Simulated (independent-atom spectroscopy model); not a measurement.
Calculated by the mixture rule from the Elam, Ravel and Sieber tables (narrow beam). Densities come from database cells, mostly DFT-relaxed, and some compounds are hypothetical. Photon energy 5 keV.

**Question.** Order these materials by μ/ρ (cm²/g), smallest first.
A. Cr₂₃C₆ (7.304 g/cm³)
B. ScAu₄ (15.589 g/cm³)
C. La₃AlN (5.738 g/cm³)
D. EuAgSeF (7.47 g/cm³)

**Answer.** A (102.9), C (247.1), D (440.5), B (664.1).
